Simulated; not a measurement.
The relaxed structure here is a generated cell of Al: the first start was made by placing the elements on the sites of a structure type, and the end was not matched to a known phase here, so it may be hypothetical. Known forms of Al include space group No. 225.

The end point of a relaxation of Al. Space group P6₃/mmc (No. 194). Level of theory: r2SCAN (plane waves to 500 eV, PAW, scalar-relativistic).

```cif
data_Al4
_chemical_formula_sum 'Al4'
_space_group_name_H-M_alt 'P 1'
_space_group_IT_number 1
_cell_length_a 4.50052
_cell_length_b 4.50052
_cell_length_c 5.22153
_cell_angle_alpha 90.000
_cell_angle_beta 90.000
_cell_angle_gamma 120.000
loop_
_space_group_symop_operation_xyz
  'x, y, z'
loop_
_atom_site_label
_atom_site_type_symbol
_atom_site_fract_x
_atom_site_fract_y
_atom_site_fract_z
_atom_site_occupancy
Al1 Al 0.00000 0.00000 0.75000 1
Al2 Al 0.00000 0.00000 0.25000 1
Al3 Al 0.33333 0.66667 0.75000 1
Al4 Al 0.66667 0.33333 0.25000 1
```

* **Volume per atom**: 22.90 Å³
* **Band gap**: no gap (metallic)
* **Density of states at the Fermi level**: about 0.40 states/eV/atom (0.05 eV Fermi–Dirac broadening, 12×12×9 k-mesh)
* **Shortest distances**: Al–Al 2.60 Å
* **k-mesh**: 12×12×9

No spin polarisation in the result.

The run could not lower the symmetry of its start; a shaken copy of this end point relaxes with r2SCAN to Pbca (No. 61) at a tolerance of 0.01 Å, Cmce (No. 64) at 0.1 Å, 0.37 eV/atom lower.
